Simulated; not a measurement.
Problem. NbN in space group P-6m2 (No. 187; Nb on 1f, N on 1c) is relaxed with the unnamed program at the PBE level (PAW). What lattice parameters of the conventional cell result?

Solution. a = 2.961 Å, c = 2.882 Å.

Problem. Is it a metal or does it have a gap at this level?

Solution. No gap at this level.

The workflow started from a Materials Project entry (that database holds measured and hypothetical structures alike); the Crystallography Open Database files this formula in space group No. 187, but the cells were not matched. It is not the phase usual at ambient conditions (space group No. 225). Symmetry was held in the PBE relaxation; its stability against distortions is not shown here. No spin polarisation was allowed. Scalar-relativistic: spin–orbit coupling is off unless named, which matters more the heavier the elements.

Potentials: the later of the program's two PAW sets.
